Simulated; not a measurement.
Geometry optimisation: input, command and trajectory.

```yaml
crystal:
  lattice:
    - [-2.1614157891, 2.1614157891, 8.4504867038]
    - [2.1614157891, -2.1614157891, 8.4504867038]
    - [2.1614157891, 2.1614157891, -8.4504867038]
  atoms:
    - { symbol: Ba, position: [0.1377, 0.1377, 0.0] }
    - { symbol: Ba, position: [0.8623, 0.8623, 0.0] }
    - { symbol: Al, position: [0.5, 0.0, 0.5] }
    - { symbol: Al, position: [0.0, 0.5, 0.5] }
    - { symbol: Al, position: [0.3203, 0.3203, 0.0] }
    - { symbol: Al, position: [0.6797, 0.6797, 0.0] }
basis:
  ecutwfc: 420
kpoints:
  mp_grid: { grid: [6, 6, 6] }
hamiltonian:
  xc: pbe
scf:
  occupations: { method: gaussian, width: 0.1 }
  lower_state_search: "off"
output:
  forces: true
  stress: true
  eigenvalues: true
relax:
  adjacent_minimum: "off"
  f_tol: 0.04
  max_steps: 70
  cell: { stress_tol: 0.4 }
```

```bash
dft run input.yaml --threads 1 --pin off --max-ram 2560MiB --backend cpu --events-out ev --progress --plain --runs-dir out
```

Computed with an electronic-structure code, DFT PBE, scalar-relativistic, plane waves, PAW.

Of 11 frames 10 are shown, positions in Å and forces in eV/Å; the SCF threshold varies from step to step. Steps run on the plane waves of an earlier cell, with a Pulay correction in the pressure. The basis is chosen afresh for the last frame, the zero of the energies, and at times for earlier ones too; energy and pressure step there, also at an unchanged geometry.

```xyz
6
Lattice="-2.1614 2.1614 8.4505 2.1614 -2.1614 8.4505 2.1614 2.1614 -8.4505" Properties=species:S:1:pos:R:3:forces:R:3 pbc="T T T" step=1 free_energy_over_end_meV_per_atom=711.31 pressure_GPa=6.97
Ba    0.0000    0.0000    2.3273    0.0000    0.0000    0.4006
Ba    0.0000    0.0000   14.5737    0.0000    0.0000   -0.4006
Al    0.0000    2.1614    0.0000    0.0000    0.0000    0.0000
Al    2.1614    0.0000    0.0000    0.0000    0.0000    0.0000
Al    0.0000    0.0000    5.4134    0.0000    0.0000    0.3343
Al    0.0000    0.0000   11.4876    0.0000    0.0000   -0.3343
6
Lattice="-2.2671 2.2671 8.8103 2.2671 -2.2671 8.8103 2.2671 2.2671 -8.8103" Properties=species:S:1:pos:R:3:forces:R:3 pbc="T T T" step=2 free_energy_over_end_meV_per_atom=598.31 pressure_GPa=1.47
Ba    0.0000    0.0000    2.5186    0.0000    0.0000   -0.0980
Ba    0.0000    0.0000   15.1020    0.0000    0.0000    0.0980
Al    0.0000    2.2671    0.0000    0.0000    0.0000    0.0000
Al    2.2671    0.0000    0.0000    0.0000    0.0000    0.0000
Al    0.0000    0.0000    5.7520    0.0000    0.0000    0.5303
Al    0.0000    0.0000   11.8686    0.0000    0.0000   -0.5303
6
Lattice="-2.3432 2.3432 8.8249 2.3432 -2.3432 8.8249 2.3432 2.3432 -8.8249" Properties=species:S:1:pos:R:3:forces:R:3 pbc="T T T" step=3 free_energy_over_end_meV_per_atom=533.15 pressure_GPa=-0.46
Ba    0.0000    0.0000    2.5282    0.0000    0.0000    0.2945
Ba    0.0000    0.0000   15.1217    0.0000    0.0000   -0.2945
Al    0.0000    2.3432    0.0000    0.0000    0.0000    0.0000
Al    2.3432    0.0000    0.0000    0.0000    0.0000    0.0000
Al    0.0000    0.0000    5.9694    0.0000    0.0000    0.9259
Al    0.0000    0.0000   11.6805    0.0000    0.0000   -0.9259
6
Lattice="-2.3723 2.3723 8.7367 2.3723 -2.3723 8.7367 2.3723 2.3723 -8.7367" Properties=species:S:1:pos:R:3:forces:R:3 pbc="T T T" step=4 free_energy_over_end_meV_per_atom=436.30 pressure_GPa=-1.53
Ba    0.0000    0.0000    2.5868    0.0000    0.0000    0.3216
Ba    0.0000    0.0000   14.8865    0.0000    0.0000   -0.3216
Al    0.0000    2.3723    0.0000    0.0000    0.0000    0.0000
Al    2.3723    0.0000    0.0000    0.0000    0.0000    0.0000
Al    0.0000    0.0000    6.1121    0.0000    0.0000    1.4480
Al    0.0000    0.0000   11.3612    0.0000    0.0000   -1.4480
6
Lattice="-2.3717 2.3717 8.6258 2.3717 -2.3717 8.6258 2.3717 2.3717 -8.6258" Properties=species:S:1:pos:R:3:forces:R:3 pbc="T T T" step=5 free_energy_over_end_meV_per_atom=317.40 pressure_GPa=-2.19
Ba    0.0000    0.0000    2.6153    0.0000    0.0000    0.3384
Ba    0.0000    0.0000   14.6363    0.0000    0.0000   -0.3384
Al    0.0000    2.3717    0.0000    0.0000    0.0000    0.0000
Al    2.3717    0.0000    0.0000    0.0000    0.0000    0.0000
Al    0.0000    0.0000    6.2336    0.0000    0.0000    1.6043
Al    0.0000    0.0000   11.0181    0.0000    0.0000   -1.6043
6
Lattice="-2.3322 2.3322 8.4047 2.3322 -2.3322 8.4047 2.3322 2.3322 -8.4047" Properties=species:S:1:pos:R:3:forces:R:3 pbc="T T T" step=7 free_energy_over_end_meV_per_atom=91.72 pressure_GPa=-1.85
Ba    0.0000    0.0000    2.6475    0.0000    0.0000    0.2657
Ba    0.0000    0.0000   14.1619    0.0000    0.0000   -0.2657
Al    0.0000    2.3322    0.0000    0.0000    0.0000    0.0000
Al    2.3322    0.0000    0.0000    0.0000    0.0000    0.0000
Al    0.0000    0.0000    6.4630    0.0000    0.0000    1.0947
Al    0.0000    0.0000   10.3464    0.0000    0.0000   -1.0947
6
Lattice="-2.2930 2.2930 8.3658 2.2930 -2.2930 8.3658 2.2930 2.2930 -8.3658" Properties=species:S:1:pos:R:3:forces:R:3 pbc="T T T" step=8 free_energy_over_end_meV_per_atom=22.25 pressure_GPa=-0.74
Ba    0.0000    0.0000    2.6880    0.0000    0.0000    0.1200
Ba    0.0000    0.0000   14.0436    0.0000    0.0000   -0.1200
Al    0.0000    2.2930    0.0000    0.0000    0.0000    0.0000
Al    2.2930    0.0000    0.0000    0.0000    0.0000    0.0000
Al    0.0000    0.0000    6.6296    0.0000    0.0000    0.5231
Al    0.0000    0.0000   10.1019    0.0000    0.0000   -0.5231
6
Lattice="-2.2438 2.2438 8.7582 2.2438 -2.2438 8.7582 2.2438 2.2438 -8.7582" Properties=species:S:1:pos:R:3:forces:R:3 pbc="T T T" step=9 free_energy_over_end_meV_per_atom=3.38 pressure_GPa=-0.45
Ba    0.0000    0.0000    2.8070    0.0000    0.0000   -0.0564
Ba    0.0000    0.0000   14.7093    0.0000    0.0000    0.0564
Al    0.0000    2.2438    0.0000    0.0000    0.0000    0.0000
Al    2.2438    0.0000    0.0000    0.0000    0.0000    0.0000
Al    0.0000    0.0000    7.0746    0.0000    0.0000    0.2272
Al    0.0000    0.0000   10.4417    0.0000    0.0000   -0.2272
6
Lattice="-2.2438 2.2438 8.7154 2.2438 -2.2438 8.7154 2.2438 2.2438 -8.7154" Properties=species:S:1:pos:R:3:forces:R:3 pbc="T T T" step=10 free_energy_over_end_meV_per_atom=0.77 pressure_GPa=0.14
Ba    0.0000    0.0000    2.7765    0.0000    0.0000    0.0258
Ba    0.0000    0.0000   14.6543    0.0000    0.0000   -0.0258
Al    0.0000    2.2438    0.0000    0.0000    0.0000    0.0000
Al    2.2438    0.0000    0.0000    0.0000    0.0000    0.0000
Al    0.0000    0.0000    7.0910    0.0000    0.0000    0.0164
Al    0.0000    0.0000   10.3397    0.0000    0.0000   -0.0164
6
Lattice="-2.2438 2.2438 8.7154 2.2438 -2.2438 8.7154 2.2438 2.2438 -8.7154" Properties=species:S:1:pos:R:3:forces:R:3 pbc="T T T" step=11 free_energy_over_end_meV_per_atom=0.00 pressure_GPa=0.18
Ba    0.0000    0.0000    2.7765    0.0000    0.0000    0.0259
Ba    0.0000    0.0000   14.6543    0.0000    0.0000   -0.0259
Al    0.0000    2.2438    0.0000    0.0000    0.0000    0.0000
Al    2.2438    0.0000    0.0000    0.0000    0.0000    0.0000
Al    0.0000    0.0000    7.0910    0.0000    0.0000    0.0155
Al    0.0000    0.0000   10.3397    0.0000    0.0000   -0.0155
```

The start puts this composition into another compound's structure type, which needn't suit it. At the end the space group is I4/mmm (tolerance 0.05 Å).

It took 72 s on 1 thread of Arm Neoverse V2 (shared host), peak memory 0.43 GiB.

The k mesh is coarse.